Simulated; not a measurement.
WO$_{2}$ (rutile)

```
WO2
1.0
    4.95494     0.00000     0.00000
    0.00000     4.95494     0.00000
    0.00000     0.00000     2.67096
W O
2 4
Cartesian
  0.00000   0.00000   0.00000
  2.47747   2.47747   1.33548
  3.86604   3.86604   1.33548
  1.08890   1.08890   1.33548
  3.56637   1.38857   0.00000
  1.38857   3.56637   0.00000
```

The slice is a (-1 2 0) plane (indices of the conventional cell) through the point (0.220, 0.220, 0.500) (fractional), spanned by u = [001] and v = [210] in vectors of this cell: u (2.67 Å) and v (11.08 Å, at 90° to u). It covers one period; positions are fractions (u, v).

Level of theory: PBEsol (plane waves to 420 eV, PAW, scalar-relativistic). k mesh 10×10×17. These are valence fields of a PAW run, semicore shells included where kept as valence: close to a nucleus they are smooth pseudo fields. Spin-orbit coupling is left out, though W is heavy. The relaxation of WO2 began in P2_1/c and ended in this group. This is one of several known forms of WO2; the measured ambient cells at hand have space group No. 14. WO2 is run without spin polarisation and with no Hubbard U. WO2 was relaxed with its symmetry unable to fall.

Task: Predict the map of the valence electron density on the slice.

Result: 
```tsv
v \ u	0.00	0.12	0.25	0.38	0.50	0.62	0.75	0.88
0.86	-0.5	-0.3	0.2	0.6	0.7	0.6	0.2	-0.3
0.71	-0.6	-0.7	-0.9	-1.1	-1.2	-1.1	-0.9	-0.7
0.57	-0.9	-0.7	-0.2	0.2	0.4	0.2	-0.2	-0.7
0.43	-1.3	-1.2	-1.0	-0.7	-0.6	-0.7	-1.0	-1.2
0.29	-0.8	-0.8	-0.9	-0.8	-0.8	-0.8	-0.9	-0.8
0.14	0.5	0.3	-0.1	-0.4	-0.4	-0.4	-0.1	0.3
0.00	0.9	0.7	0.1	-0.5	-0.7	-0.5	0.1	0.7
```

Values: log₁₀ of the valence density in e/Å³. The scale is logarithmic, as a density can span decades between atoms and voids.
